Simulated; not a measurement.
An input:

Input:
```yaml
crystal:
  lattice:
    - [-2.1287584885, 2.1287584885, 4.936614811]
    - [2.1287584885, -2.1287584885, 4.936614811]
    - [2.1287584885, 2.1287584885, -4.936614811]
  atoms:
    - { symbol: Ca, position: [0.0021365713, 0.0021365713, 0.0] }
    - { symbol: Si, position: [0.4018501444, 0.4018501444, 0.0] }
    - { symbol: Si, position: [0.2616969412, 0.7616969412, 0.5] }
    - { symbol: Si, position: [0.7616969412, 0.2616969412, 0.5] }
    - { symbol: Pt, position: [0.644029402, 0.644029402, 0.0] }
kpoints:
  mp_grid: { grid: [10, 10, 10] }
  band_path:
    path:
      - [[0.0, 0.0, 0.0], [0.0, 0.0, 0.5], [0.25, 0.25, 0.25], [0.0, 0.5, 0.0], [0.0, 0.0, 0.0], [0.5, 0.5, -0.5], [0.2964872987, 0.7035127013, -0.2964872987]]  # Γ-X-P-N-Γ-M-S
      - [[-0.2964872987, 0.2964872987, 0.2964872987], [0.0, 0.0, 0.0]]  # S_0-Γ
      - [[0.0, 0.0, 0.5], [-0.0929745973, 0.0929745973, 0.5]]  # X-R
      - [[0.5, 0.5, -0.0929745973], [0.5, 0.5, -0.5]]  # G-M
    npoints: 8
basis: { xc_grid: 2 }
hamiltonian:
  xc: pbe
  pseudopotentials: { kind: paw }
magnetization: { noncollinear: true, spin_orbit: true }
scf:
  n_extra_bands: 12
  convergence: { dr2_threshold: 0.0000000001 }
  occupations: { method: gaussian, width: 0.05 }
output: { eigenvalues: true }
```

### Question
How many symmetry operations and irreducible k-points will the run report?

### Answer
8 operations, 102 of 1000 k-points.

### Question
With a cutoff of 420 eV, how many plane waves at Γ?

### Answer
1721.

It took about 3 core-minutes (a rough figure) on shared server cores.

Space group I4mm. The first step of the workflow began from a Materials Project structure, measured or hypothetical; the Crystallography Open Database copy checked does not list it. Whether it is the stable phase at ambient conditions was not checked. The cell was relaxed with PBE under the symmetry of its start; of distortions, only those at the zone centre were tested. The run is not spin-polarised.

Potentials: the later of the program's two PAW sets.

The program is a plane-wave DFT code.
